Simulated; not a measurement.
Given:

CeS:
Space group Fm-3m (No. 225); a = 5.602 Å, b = 5.602 Å, c = 5.602 Å, α = 90.00°, β = 90.00°, γ = 90.00°

```tsv
atom	site	symmetry	x	y	z
Ce	4a	m-3m	0.0000	0.0000	0.0000
S	4b	m-3m	0.5000	0.5000	0.5000
```
(The calculation used a cell of 2 atoms; values per cell refer to that cell.)

This is the PBEsol-relaxed structure.

Question: All from PBEsol (plane waves, PAW), unless another level is named. Estimate the electronic character.

Answer: metallic (no gap).

Question: Next, the formation energy from the elements (no fitted shifts)?

Answer: -2.09 eV/atom.

Question: What about the density of states at the Fermi level?

Answer: 1.4 states/eV per atom (mean over ±0.08 eV).

Question: Next, the gap with spin–orbit coupling?

Answer: none (metallic).

The workflow started from an entry of the Crystallography Open Database (COD). Its standing as an ambient phase is unchecked. The PBEsol relaxation kept the symmetry of its start; its stability against distortions is not shown here. The workflow began spin-polarised and lost its moments, so all values are for a non-magnetic state with itinerant 4f electrons. Real CeS has localised 4f moments, which this state misses, and its cell comes out too small; a lower magnetic state at this level is not ruled out. The cell computed holds one magnetic atom, so no antiferromagnetic order was within reach. The 4f shell is in the valence. No Hubbard U is applied. The references are the lowest solids computed at this level, not always the standard phases. Scalar-relativistic: spin–orbit coupling is off unless named, which matters more the heavier the elements.

Potentials: the later of the program's two PAW sets.
